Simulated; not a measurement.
### Question
CdTe (rock salt, Fm-3m) is relaxed with PBE (plane waves, PAW). What lattice parameters of the conventional cell result?

### Answer
a = 6.124 Å.

### Question
Is it a metal or does it have a gap at this level?

### Answer
No gap at this level.

This is a known high-pressure phase of the composition, computed here at zero pressure and temperature. The PBE relaxation kept the symmetry of its start; whether a distortion lowers the energy is not shown. Scalar-relativistic: spin–orbit coupling is off unless named, which matters more the heavier the elements.

Potentials: the earlier of the program's two PAW sets.
